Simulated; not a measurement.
Q: ZnS in space group P3m1 (No. 156; Pearson symbol hP16) is relaxed with r²SCAN (plane waves, PAW). What lattice parameters of the conventional cell result?

A: a = 3.808 Å, c = 24.935 Å.

Q: Give the free coordinates with the occupied sites.

A: In one choice of origin and axes:

```csv
atom,site,symmetry,x,y,z
Zn,1b,3m.,0.3333,0.6667,0.1251
Zn,1a,3m.,0.0000,0.0000,0.0003
Zn,1c,3m.,0.6667,0.3333,0.6249
Zn,1c,3m.,0.6667,0.3333,0.8753
Zn,1a,3m.,0.0000,0.0000,0.7501
Zn,1b,3m.,0.3333,0.6667,0.3751
Zn,1a,3m.,0.0000,0.0000,0.4999
Zn,1c,3m.,0.6667,0.3333,0.2501
S,1c,3m.,0.6667,0.3333,0.3438
S,1c,3m.,0.6667,0.3333,0.9690
S,1b,3m.,0.3333,0.6667,0.2186
S,1a,3m.,0.0000,0.0000,0.5935
S,1a,3m.,0.0000,0.0000,0.0938
S,1a,3m.,0.0000,0.0000,0.8438
S,1b,3m.,0.3333,0.6667,0.4687
S,1c,3m.,0.6667,0.3333,0.7186
```

Q: Is it a metal or does it have a gap at this level?

A: A gap of 2.74 eV, direct.

The workflow started from a Materials Project entry (that database holds measured and hypothetical structures alike); the Crystallography Open Database files this formula in space group No. 156, but the cells were not matched. It is not the phase usual at ambient conditions (space group No. 186, 216). Symmetry was held in the r²SCAN relaxation; its stability against distortions is not shown here.

Potentials: the later of the program's two PAW sets.
